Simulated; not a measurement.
An input:

Input:
```yaml
crystal:
  lattice:
    - [4.255258625, 0.0, 0.0]
    - [0.0, 4.255258625, 0.0]
    - [0.0, 0.0, 10.9317857971]
  atoms:
    - { symbol: Ca, position: [0.5, 0.0, 0.7502182124] }
    - { symbol: Ca, position: [0.0, 0.5, 0.2497817876] }
    - { symbol: Ga, position: [0.0, 0.5, 0.8619128656] }
    - { symbol: Ga, position: [0.5, 0.0, 0.1380871344] }
    - { symbol: Ga, position: [0.5, 0.0, 0.3631337384] }
    - { symbol: Ga, position: [0.0, 0.5, 0.6368662616] }
    - { symbol: Ga, position: [0.0, 0.0, 0.5] }
    - { symbol: Ga, position: [0.0, 0.0, 0.0] }
    - { symbol: Ga, position: [0.5, 0.5, 0.5] }
    - { symbol: Ag, position: [0.5, 0.5, 0.0] }
kpoints:
  mp_grid: { grid: [10, 10, 4] }
hamiltonian:
  xc: r2scan
  pseudopotentials: { kind: paw }
scf:
  occupations: { method: gaussian, width: 0.1 }
relax:
  f_tol: 0.01
  max_steps: 60
  cell: { stress_tol: 0.015 }
output: { eigenvalues: true }
```

### Question
How many symmetry operations and irreducible k-points will the run report?

### Answer
8 operations, 63 of 400 k-points.

### Question
With a cutoff of 500 eV, how many plane waves at Γ?

### Answer
5055.

It took roughly 17 core-minutes on shared server cores.

Space group P-4m2. The workflow started from a Materials Project entry (that database holds measured and hypothetical structures alike); the Crystallography Open Database copy checked does not list it. With Ga and Ag taken as one species the cell has the higher symmetry I4/mmm, so it may be an ordered model of a mixed-site phase. Its standing as an ambient phase is unchecked. The r²SCAN relaxation kept the symmetry of its start; its stability against distortions is not shown here. No spin polarisation was allowed.

Potentials: the later of the program's two PAW sets.

The program is a plane-wave DFT code.
